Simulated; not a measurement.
MgSe (wurtzite) was relaxed and computed twice (plane waves, PAW), once with PBE and once with r²SCAN.

```tsv
	run 1	run 2
cell	a = 4.2570 Å, b = 4.2570 Å, c = 6.8648 Å, α = 90.00°, β = 90.00°, γ = 120.00°	a = 4.2226 Å, b = 4.2226 Å, c = 6.8159 Å, α = 90.00°, β = 90.00°, γ = 120.00°
gap (eV)	2.56	3.35
ΔH_f (eV/atom)	-1.26	-1.47
```

**Question.** Which run used which functional?

**Answer.** Run 1 is PBE, run 2 is r²SCAN.

Standing as an ambient phase not checked: MgSe, wurtzite. All cells were relaxed under the symmetry of their starts (and spin orders); stability against distortions was not tested throughout. Spin–orbit coupling is left out wherever it is not named.

Potentials: the earlier of the program's two PAW sets. The files were generated under PBE; for other functionals the program regenerates the frozen cores, and for LDA and PBEsol the local potential too.

The program is a plane-wave DFT code.

Formation energies count from the lowest solids of the elements computed at the same level, not from gases.
